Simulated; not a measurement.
CaO:
```
CELL_PARAMETERS angstrom
      3.86372     0.00000     0.00000
     -1.93186     3.34608     0.00000
      0.00000     0.00000    31.00000
ATOMIC_POSITIONS crystal
  Ca 0.33333 0.66667 0.46170
  O  0.66667 0.33333 0.46333
  O  0.33333 0.66667 0.53667
  Ca 0.66667 0.33333 0.53830
```
Free-standing layer in the xy plane with vacuum along z and no interaction between images.

Relaxed with r²SCAN+D4. Special points in fractions of this cell's reciprocal vectors: Γ (0.000, 0.000, 0.000); M (0.500, 0.000, 0.000); K (0.333, 0.333, 0.000).

Task: List the band energies nearest the valence-band maximum at these points for plane-wave PAW r²SCAN+D4.

Result: In eV from the valence-band maximum; about four levels below and at most three above (degenerate sets whole), the latter only where they lie under the vacuum level, none deeper than 8.9 eV; … stands for higher levels left out; points with the same levels are listed once.

```csv
k,below,above
Γ,-0.85 -0.85 -0.80 -0.43,3.32 3.88 …
M,-0.51 -0.48 -0.34 -0.02,…
K,-0.60 -0.43 -0.43 0.00,…
```

Space group P-3m1. The layer was typed in or built on a layer type; whether it exists free-standing was not checked. The cell was relaxed with r²SCAN+D4 under the symmetry of its start; its stability against distortions is not shown here.

Potentials: the later of the program's two PAW sets.
